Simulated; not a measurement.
All numbers below come from an electronic-structure code, DFT PBE, scalar-relativistic, plane waves, PAW. Settings: cutoff 420 eV, Γ-centred meshes spaced at most about 0.3 Å⁻¹, and about 0.25 Å⁻¹ or finer for metals (2π included), Gaussian smearing. No spin polarisation.

Temperature and zero-point effects are left out.

Two relaxed structures of YAuS2:

A.

Space group R-3m:H (No. 166). a = 4.096 Å, b = 4.096 Å, c = 17.481 Å, α = 90.00°, β = 90.00°, γ = 120.00°
```tsv
atom	site	symmetry	x	y	z
Y	3b	-3m	0.3333	0.6667	0.1667
S	6c	3m	0.0000	0.0000	0.2489
Au	3a	-3m	0.0000	0.0000	0.0000
```

B.

Space group P4/mmm (No. 123). a = 4.877 Å, b = 4.877 Å, c = 3.519 Å, α = 90.00°, β = 90.00°, γ = 90.00°
```json
{"atom": "Y", "site": "1d", "symmetry": "4/mmm", "x": "0.5000", "y": "0.5000", "z": "0.5000"}
{"atom": "S", "site": "2f", "symmetry": "mmm.", "x": "0.5000", "y": "0.0000", "z": "0.0000"}
{"atom": "Au", "site": "1a", "symmetry": "4/mmm", "x": "0.0000", "y": "0.0000", "z": "0.0000"}
```

Question: Which would you expect to be lower, and how large is the difference?

Answer: A is lower, by 92 meV/atom. A has space group R-3m (No. 166), 21.2 Å³/atom and a gap of 1.18 eV on its mesh; B has space group P4/mmm (No. 123), 20.9 Å³/atom and no gap. Counting S atoms around Au and Y (those within 1.25 times the shortest such distance or 1.15 times the sum of covalent radii), A has Y 6, Au 6 and B has Y 8, Au 4. In A, Y is surrounded by 6 S at 2.77 Å; around S lie 3 Y at 2.77 Å and 3 Au at 2.79 Å; Au has 6 S at 2.79 Å. In B, Y is surrounded by 8 S at 3.01 Å; S has 2 Au at 2.44 Å and 4 Y at 3.01 Å; Au is surrounded by 4 S at 2.44 Å. Both come from invented guesses.

These runs have no spin–orbit coupling, which can matter for Au. Kohn–Sham gaps at this level usually fall short of measured ones. Cells relaxed within their symmetry can be saddle points.
